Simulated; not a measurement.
**K₂YAuCl₆: zone-centre modes**

Method: DFT PBE+D3(BJ), scalar-relativistic, plane waves, PAW. The runs took a 420 eV cutoff, a Γ-centred 6×6×6 mesh and Gaussian smearing (0.05 eV). Spin–orbit coupling is left out, which can shift energies with elements as heavy as these. No spin polarisation.

The starting cell (relaxed at this level; it needn't be the usual structure):

```
K Y Au Cl
1.0
     0.00000    5.28820    5.28820
     5.28820    0.00000    5.28820
     5.28820    5.28820    0.00000
K Y Au Cl
2 1 1 6
Direct
  0.75000 0.75000 0.75000
  0.25000 0.25000 0.25000
  0.00000 0.00000 0.00000
  0.50000 0.50000 0.50000
  0.75376 0.24624 0.24624
  0.24624 0.24624 0.75376
  0.24624 0.75376 0.75376
  0.24624 0.75376 0.24624
  0.75376 0.24624 0.75376
  0.75376 0.75376 0.24624
```

Harmonic modes by finite displacements of 0.02 Å, without the LO–TO term.

Question: At this geometry, is the structure stable against these modes?

Answer: No: 6 modes are unstable, the strongest at 69i cm⁻¹.

Question: List the wavenumbers in cm⁻¹.

Answer: 69i, 69i, 69i, 33i, 33i, 33i, 0, 0, 0, 13, 13, 13, 28, 28, 28, 42, 42, 42, 111, 111, 111, 133, 133, 133, 197, 197, 270, 270, 270, 309.

Cost: 1 run of about 5.6 core-minutes, on Arm Neoverse V1 (shared hosts).